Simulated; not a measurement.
Polymorphs of KNbO₃, each relaxed with plane-wave PAW r²SCAN:

A: cubic perovskite (Pm-3m)
a = b = c = 3.9962 Å, α = β = γ = 90.00°

```json
[
 {"atom": "K", "site": "1a", "symmetry": "m-3m", "x": "0.0000", "y": "0.0000", "z": "0.0000"},
 {"atom": "Nb", "site": "1b", "symmetry": "m-3m", "x": "0.5000", "y": "0.5000", "z": "0.5000"},
 {"atom": "O", "site": "3c", "symmetry": "4/mm.m", "x": "0.0000", "y": "0.5000", "z": "0.5000"}
]
```

B: P4mm
a = 3.9754 Å, b = 3.9754 Å, c = 4.1074 Å, α = 90.00°, β = 90.00°, γ = 90.00°

| atom | site | symmetry | x | y | z |
|---|---|---|---|---|---|
| Nb | 1b | 4mm | 0.5000 | 0.5000 | 0.4524 |
| K | 1a | 4mm | 0.0000 | 0.0000 | 0.9352 |
| O | 1b | 4mm | 0.5000 | 0.5000 | 0.9016 |
| O | 2c | 2mm. | 0.0000 | 0.5000 | 0.4084 |

Task: Put the candidates in order of energy per atom at 0 K, lowest first, for r²SCAN.

Result: B (+0 meV/atom), A (+8 meV/atom)

Task: Give each one's gap.

Result: A 1.95 eV; B 2.00 eV.

Not the usual ambient phase: A; B. Unstable at this level: A; B. All cells were relaxed under the symmetry of their starts (and spin orders); stability against distortions was not tested throughout. Rows with no word on spin ran without spin polarisation. Scalar-relativistic: spin–orbit coupling is off unless named, which matters more the heavier the elements.

Energies hold the estimated change up to a 700 eV cutoff; steps of a few meV lie near the error of the meshes.

Potentials: the later of the program's two PAW sets.
